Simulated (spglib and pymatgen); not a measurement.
## ScAl3: a form to analyse

```yaml
crystal:
  lattice:
    - [4.08781, 0.00000, 0.00000]
    - [0.00000, 4.08781, 0.00000]
    - [0.00000, 0.00000, 4.08781]
  atoms:
    - { symbol: Sc, position: [0.00000, 0.00000, 0.00000] }
    - { symbol: Al, position: [0.50000, 0.00000, 0.50000] }
    - { symbol: Al, position: [0.00000, 0.50000, 0.50000] }
    - { symbol: Al, position: [0.50000, 0.50000, 0.00000] }
```

Question: Give the reciprocal lattice vectors (with 2π) and the volume of the Brillouin zone.

Answer: rows in 1/Å:
```
1.5371  0.0000  0.0000
0.0000  1.5371  0.0000
0.0000  0.0000  1.5371
```

Zone volume 3.631 Å⁻³.

Question: Reduce the Γ-centred 11×11×11 Monkhorst–Pack mesh by symmetry and time reversal: how many points are left?

Answer: 56 of 1331.

The structure is the DFT-relaxed one (GGA, GGA+U or r2SCAN) of Materials Project entry mp-2121. (spglib and pymatgen; tolerance 0.01 Å.)
